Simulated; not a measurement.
BaFe$_{2}$P$_{2}$:
```cif
data_BaFe2P2
_chemical_formula_sum 'Ba1 Fe2 P2'
_space_group_name_H-M_alt 'P 1'
_space_group_IT_number 1
_cell_length_a 6.73217
_cell_length_b 6.73217
_cell_length_c 6.73217
_cell_angle_alpha 147.314
_cell_angle_beta 147.314
_cell_angle_gamma 46.899
loop_
_space_group_symop_operation_xyz
  'x, y, z'
loop_
_atom_site_label
_atom_site_type_symbol
_atom_site_fract_x
_atom_site_fract_y
_atom_site_fract_z
_atom_site_occupancy
Ba1 Ba 0.00000 0.00000 0.00000 1
Fe1 Fe 0.75000 0.25000 0.50000 1
Fe2 Fe 0.25000 0.75000 0.50000 1
P1 P 0.66232 0.66232 0.00000 1
P2 P 0.33768 0.33768 0.00000 1
```

Relaxed with r²SCAN.

**Question.** Which orbitals make up the states near the Fermi level in r²SCAN (plane waves, PAW)?

**Answer.** Within 0.5 eV of the Fermi level: Fe 3d 75 %, P 3p 14 %, outside the projected shells 8 %. Projections are on Löwdin-orthogonalised atomic valence shells; empty p or d shells of many metals are not among them.

**Question.** Tabulate the density of states.

**Answer.** States/eV per cell of 5 atoms, in 0.25 eV bins, energy from the Fermi level.

```
E (eV)  total  Fe 3d  P 3p  Fe 4s
------  -----  -----  ----  -----
-7.85    0.00   0.00  0.00   0.00
-7.60    0.00   0.00  0.00   0.00
-7.35    0.00   0.00  0.00   0.00
-7.10    0.00   0.00  0.00   0.00
-6.85    0.00   0.00  0.00   0.00
-6.60    0.00   0.00  0.00   0.00
-6.35    0.10   0.02  0.06   0.02
-6.10    0.84   0.18  0.47   0.15
-5.85    1.69   0.39  0.94   0.26
-5.60    2.52   0.53  1.45   0.30
-5.35    2.95   0.65  1.70   0.27
-5.10    4.28   1.06  2.42   0.26
-4.85    1.89   0.39  1.15   0.13
-4.60    1.12   0.34  0.62   0.05
-4.35    1.27   0.44  0.66   0.03
-4.10    4.92   2.16  2.43   0.07
-3.85   10.53   3.87  6.02   0.08
-3.60   10.40   3.72  6.09   0.05
-3.35    4.29   1.55  2.56   0.01
-3.10    0.79   0.36  0.39   0.00
-2.85    1.06   0.79  0.20   0.00
-2.60    1.23   1.14  0.04   0.00
-2.35    1.94   1.77  0.02   0.01
-2.10    3.11   2.72  0.06   0.01
-1.85    2.82   2.46  0.08   0.01
-1.60    2.89   2.50  0.13   0.01
-1.35    4.13   3.54  0.23   0.01
-1.10    8.34   7.29  0.29   0.10
-0.85    7.69   6.55  0.42   0.05
-0.60    9.02   7.53  0.64   0.08
-0.35    3.77   3.13  0.35   0.02
-0.10    2.70   2.00  0.43   0.02
0.15     2.07   1.36  0.44   0.02
0.40     1.46   0.77  0.39   0.02
0.65     2.53   1.05  0.57   0.08
0.90     3.87   1.70  0.73   0.09
1.15     5.42   3.60  0.95   0.13
1.40     3.77   2.22  0.89   0.07
1.65     3.79   1.81  1.06   0.03
1.90     2.96   1.19  0.95   0.03
2.15     2.43   0.80  0.80   0.03
2.40     1.92   0.59  0.68   0.02
2.65     1.43   0.42  0.48   0.01
2.90     2.17   0.59  0.69   0.01
3.15     2.23   0.55  0.66   0.02
3.40     1.45   0.26  0.26   0.02
3.65     0.88   0.09  0.07   0.03
3.90     1.09   0.09  0.08   0.04
4.15     3.16   0.30  0.22   0.18
4.40     3.59   0.31  0.17   0.18
4.65     3.94   0.28  0.14   0.21
```

Space group I4/mmm. The workflow started from a Materials Project entry (that database holds measured and hypothetical structures alike); the Crystallography Open Database files this formula in space group No. 139, but the cells were not matched. Whether it is the stable phase at ambient conditions was not checked. The cell was relaxed with r²SCAN under the symmetry of its start; whether a distortion lowers the energy is not shown. The run is not spin-polarised. Scalar-relativistic: spin–orbit coupling is off unless named, which matters more the heavier the elements.

Potentials: the later of the program's two PAW sets.
